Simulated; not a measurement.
Ga$_{2}$PN (P3m1), relaxed with PBE (plane waves, PAW): a = 3.5530 Å, b = 3.5530 Å, c = 5.9024 Å, α = 90.00°, β = 90.00°, γ = 120.00°.

| Quantity | Result |
|---|---|
| ΔH_f (eV/atom) | -0.17 |
| B₀ by P(V) fit (GPa) | 99.8 |

### Question
The same phase is relaxed and computed with PBEsol in the same code. What are the cell and these values now?

### Answer
a = b = 3.5031 Å, c = 5.8436 Å, α = β = 90.00°, γ = 120.00°.

- ΔH_f (eV/atom) = -0.22
- B₀ by P(V) fit (GPa) = 111

Typed or built starts, not in the databases checked: Ga2PN, P3m1 (Ga on 1a, Ga on 1c, P on 1a, N on 1c). All cells were relaxed under the symmetry of their starts (and spin orders); stability against distortions was not tested throughout. Scalar-relativistic: spin–orbit coupling is off unless named, which matters more the heavier the elements.

Potentials: the earlier of the program's two PAW sets. The files were generated under PBE; for other functionals the program regenerates the frozen cores, and for LDA and PBEsol the local potential too.

The program is a plane-wave DFT code.

Formation energies count from the lowest solids of the elements computed at the same level, not from gases.
